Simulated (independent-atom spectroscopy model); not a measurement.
# Neutron scattering length density of CeSiRu

Material: CeSiRu, density 7.365 g/cm³ (from a cell in the Crystallography Open Database). Calculated from tabulated bound coherent scattering lengths (real part) and cross sections, with absorption scaled as 1/v; nuclear scattering only.

Wavelength 1 Å.

* Scattering length density: 2.64 × 10⁻⁶ Å⁻²
* Critical q: 0.0115 Å⁻¹
* Absorption coefficient: 0.0308 cm⁻¹
* Incoherent coefficient: 0.00665 cm⁻¹
* N × coherent cross section (no crystal structure): 0.186 cm⁻¹
* 1/e length, absorption and incoherent: 267 mm
* X-ray scattering length density at Cu Kα (rₑNΣf₁, Henke): 53.1 × 10⁻⁶ Å⁻²
